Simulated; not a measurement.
KMnSb: which magnetic state is lowest?

Method: DFT PBE, scalar-relativistic, plane waves, PAW.

```
K Mn Sb
1.0
     4.62900    0.00000    0.00000
     0.00000    4.62900    0.00000
     0.00000    0.00000    8.12100
K Mn Sb
2 2 2
Direct
  0.00000 0.50000 0.65600
  0.50000 0.00000 0.34400
  0.00000 0.00000 0.00000
  0.50000 0.50000 0.00000
  0.00000 0.50000 0.19600
  0.50000 0.00000 0.80400
```

```json
{
 "plane-wave cutoff": "420 eV",
 "Γ-centred k-mesh": "8×8×6",
 "occupation rule": "Gaussian smearing, 0.1 eV",
 "list of starting moments (μB, in atom order)": "0 0 4 4 0 0",
 "check for lower electronic states after the SCF": "off"
}
```

Signs run over the atoms with starting moments. The large starts are 0 0 5 5 0 0 μB. The small starts are 0 0 0.5 0.5 0 0 μB. Site moments are spin moments in atom-centred spheres that scale with the neighbour distance. The states are those that the runs reached from these starts; a lower one can exist.

Starts tried: no spin; ferromagnetic; large parallel starting moments; antiferromagnetic in the cell, signs +-; small parallel starting moments. Which state comes out lowest, and what are the moments?

The lowest state is antiferromagnetic, reached from the start “antiferromagnetic in the cell, signs +-”, with site moments (μB) Mn +3.97, Mn -3.97.

| start | ends | energy above lowest (meV/atom) | site moments (μB) | gap on mesh (eV) | P (GPa) |
| --- | --- | --- | --- | --- | --- |
| no spin | non-magnetic | 574 | none over 0.05 | metal | -6.7 |
| ferromagnetic | ferromagnetic | 116 | Mn +4.02 (×2) | metal | 0.6 |
| large parallel starting moments | ferromagnetic | 116 | Mn +4.02 (×2) | metal | 0.6 |
| antiferromagnetic in the cell, signs +- | antiferromagnetic | 0.00 | Mn +3.97, Mn -3.97 | 0.74 | -0.3 |
| small parallel starting moments | ferromagnetic | 116 | Mn +4.02 (×2) | metal | 0.6 |

Cost: 5 runs of about 7 core-minutes in all, on Arm Neoverse V2 (shared hosts).